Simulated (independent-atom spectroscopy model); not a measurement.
Simulated: angle-resolved photoelectron peak ratio of a uniform film on a substrate, with effective attenuation lengths from TPP-2M inelastic mean free paths (nominal band gaps) corrected for elastic scattering by the single-scattering albedo, Dirac-Hartree-Slater cross sections, magic-angle geometry in the dipole approximation. Angles are from the surface normal. Film GaAs (5.24 g/cm³) on Si (2.33 g/cm³), photon energy 5414.7 eV, peaks As 2p3/2 (film) and Si 1s (substrate).

Attenuation lengths: 6.27 nm for the film peak in the film, 5.57 nm for the substrate peak in the film and 6.42 nm in the substrate.

**Question.** The model is R = R∞·[1 − exp(−d/(L_f cos θ))]/exp(−d/(L_s cos θ)), with L_f and L_s the lengths of the film and substrate peaks in the film, and R∞ = 0.4739 the ratio of the two bulk signals. How thick is the film?

| emission angle (°) | film/substrate ratio |
| --- | --- |
| 0 | 6.38 |
| 10 | 6.67 |
| 20 | 7.69 |
| 30 | 9.98 |
| 40 | 15.3 |
| 45 | 20.7 |
| 50 | 30.6 |
| 55 | 51.3 |

**Answer.** d = 15 nm. At normal emission 1 − exp(−d/L_f) = 0.908 and exp(−d/L_s) = 0.0675, which gives R ≈ 6.38.
